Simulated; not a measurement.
TiPbO3:
```
TiPbO3
1.0
    3.96647     0.00000     0.00000
    0.00000     3.96647     0.00000
    0.00000     0.00000     3.96647
Pb Ti O
1 1 3
Direct
  0.00000   0.00000   0.00000
  0.50000   0.50000   0.50000
  0.00000   0.50000   0.50000
  0.50000   0.00000   0.50000
  0.50000   0.50000   0.00000
```

Relaxed with PBE.

Task: Map the valence electron density (e/Å³), cut off at 3 on the plane through (0.000, 0.000, 0.000) spanned by u = [1, 0, 0] and v = [0, 1, 1] in lattice vectors, from the unnamed program at the PBE level (PAW).

Result: x is the fraction of u, y of v (the angle between them is 90°; rows are the nearest grid lines); atoms in the plane: Pb at (0.00, 0.00), Ti at (0.50, 0.50), O at (0.00, 0.50).
```
|999952000000000259999|
|999941000000000149999|
|999731000000000137999|
|543210000000000012345|
|211000000000000000112|
|000000000000000000000|
|000000000000000000000|
|000000000000000000000|
|221100001232100001122|
|653210025999520012356|
|997311159999951113799|
|999521399999993125999|
|999521399999993125999|
|997311159999951113799|
|653210025999520012356|
|221100001232100001122|
|000000000000000000000|
|000000000000000000000|
|000000000000000000000|
|211000000000000000112|
|543210000000000012345|
|999731000000000137999|
|999941000000000149999|
|999952000000000259999|
```
Scale: ten equal steps from 0.042 (start of '0') to 3.00 (end of '9'), in the order '0123456789'; x runs from 0.000 to 1.00, y from 0.000 (bottom) to 1.00 (top).

The density is the valence pseudo-density with augmentation charge, so density and ELF within about 1 Å of a nucleus are not all-electron values.

Space group Pm-3m (cubic perovskite). This is a known high-temperature phase of the composition, computed here at zero pressure and temperature. The cell was relaxed with PBE under the symmetry of its start. At this level the phase is dynamically unstable (imaginary phonons). The run is not spin-polarised. Spin–orbit coupling is left out wherever it is not named.

Potentials: the later of the program's two PAW sets.
